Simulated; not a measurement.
AlBRu3:
Space group Pm-3m (No. 221); a = b = c = 4.0507 Å, α = β = γ = 90.00°

```
atom  site  symmetry       x       y       z
----  ----  --------  ------  ------  ------
Al      1a      m-3m  0.0000  0.0000  0.0000
Ru      3c    4/mm.m  0.0000  0.5000  0.5000
B       1b      m-3m  0.5000  0.5000  0.5000
```

This is the PBE-relaxed structure.

Q: All from plane-wave PAW PBE, unless another level is named. Estimate the electronic character.

A: metallic (no gap).

Q: Predict the density of states at the Fermi level.

A: 1.5 states/eV per atom (mean over ±0.08 eV).

Q: What about the formation energy from the elements (no fitted shifts)?

A: -10 kJ/mol of atoms.

Q: Next, the gap with spin–orbit coupling?

A: none (metallic).

The start of the workflow was typed in or built on a structure type; neither database checked (COD, Materials Project) lists it. Whether it is the stable phase at ambient conditions was not checked. Symmetry was held in the PBE relaxation; its stability against distortions is not shown here. The run is not spin-polarised. The references are the lowest solids computed at this level, not always the standard phases. Scalar-relativistic: spin–orbit coupling is off unless named, which matters more the heavier the elements.

Potentials: the earlier of the program's two PAW sets.
